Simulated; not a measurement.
PbO2:
```cif
data_O4Pb2
_chemical_formula_sum 'Pb2 O4'
_space_group_name_H-M_alt 'P 1'
_space_group_IT_number 1
_cell_length_a 4.93646
_cell_length_b 4.93646
_cell_length_c 3.38900
_cell_angle_alpha 90.000
_cell_angle_beta 90.000
_cell_angle_gamma 90.000
loop_
_space_group_symop_operation_xyz
  'x, y, z'
loop_
_atom_site_label
_atom_site_type_symbol
_atom_site_fract_x
_atom_site_fract_y
_atom_site_fract_z
_atom_site_occupancy
Pb1 Pb 0.00000 0.00000 0.00000 1
Pb2 Pb 0.50000 0.50000 0.50000 1
O1 O 0.30740 0.30740 0.00000 1
O2 O 0.19260 0.80740 0.50000 1
O3 O 0.69260 0.69260 0.00000 1
O4 O 0.80740 0.19260 0.50000 1
```

Relaxed with LDA.

Problem. Decompose the optical modes at the zone centre into irreducible representations, and say which are infrared and Raman allowed.

Solution. Point group 4/mmm: Γ_opt = A1g + A2g + A2u + B1g + 2B1u + B2g + Eg + 3Eu. Infrared: A2u, Eu. Raman: A1g, B1g, B2g, Eg.

Problem. Assign frequencies (DFPT, plane-wave PAW LDA).

Solution. B1g 24i, B1u 88, Eu 130, Eu 182, A2g 256, Eg 383, A2u 386, B1u 472, Eu 502, A1g 522, B2g 638 cm⁻¹.

Subscripts of B labels follow the axes of the standard setting.

Space group P4_2/mnm (rutile). The cell keeps a stress of up to 0.2 GPa. The LDA relaxation kept the symmetry of its start; of distortions, only those at the zone centre were tested, and some modes there are weakly imaginary. A small band overlap can be real or an error of a semilocal functional. As this level gives no gap, phonon frequencies hold no LO–TO term and depend on the k-mesh and smearing (Fermi–Dirac, 0.1 eV here). Spin–orbit coupling is left out wherever it is not named.

Potentials: the later of the program's two PAW sets.
